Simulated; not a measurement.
Relaxed Sn (beta-Sn type, space group I4_1/amd):

```xyz
2
Lattice="-2.9166 2.9166 1.5790 2.9166 -2.9166 1.5790 2.9166 2.9166 -1.5790" Properties=species:S:1:pos:R:3 pbc="T T T"
Sn     0.0000     2.9166     0.7895
Sn     0.0000     0.0000     0.0000
```

In this cell atom 2 (Sn, nearest neighbour Sn at 3.022 Å; its periodic images, 3.158 Å or more away, move with it) is moved by s towards the nearest neighbour, unit vector (-0.965, 0.000, -0.261); all other atoms and the cell stay fixed.

Computed with PBEsol (plane waves to 420 eV, PAW, scalar-relativistic). k mesh 13×13×13 (Γ-centred), Fermi-Dirac smearing 0.05 eV. E stands for the smeared free energy. With partly filled bands, energies and forces of such displacements shift with the k mesh and the smearing. Sn was relaxed with its symmetry unable to fall. The PAW data are the program's earlier set. ΔE is measured from the undisplaced structure. The last digit holds for this mesh only.

| s (Å) | ΔE (meV/cell) |
|---|---|
| -0.910 | withheld |
| -0.728 | 1191.9 |
| -0.546 | 587.1 |
| -0.364 | 236.2 |
| -0.182 | 57.7 |
| 0.000 | 0.0 |
| 0.182 | 66.7 |
| 0.364 | 314.0 |
| 0.546 | 881.0 |
| 0.728 | 2008.8 |
| 0.910 | 4112.6 |

**Question.** Fit a polynomial form (powers 2, 3, 4) to the given rows and predict ΔE at s = -0.910.

**Answer.** Least squares on the 10 given rows: ΔE = (1520)·s² + (1077)·s³ + (2948)·s⁴, in meV/cell with s in Å; root-mean-square residual 25.55 meV/cell. At -0.910 the fit gives 2468.7 meV/cell; the calculation gives 2187.2 meV/cell, so the extrapolation is off by 281.5 (+12.9 %). The quadratic term alone would give 1258.7 meV/cell.

(A displaced cell: forces are minus the slopes of the energy, force constants its curvatures, and phonons follow from these.)
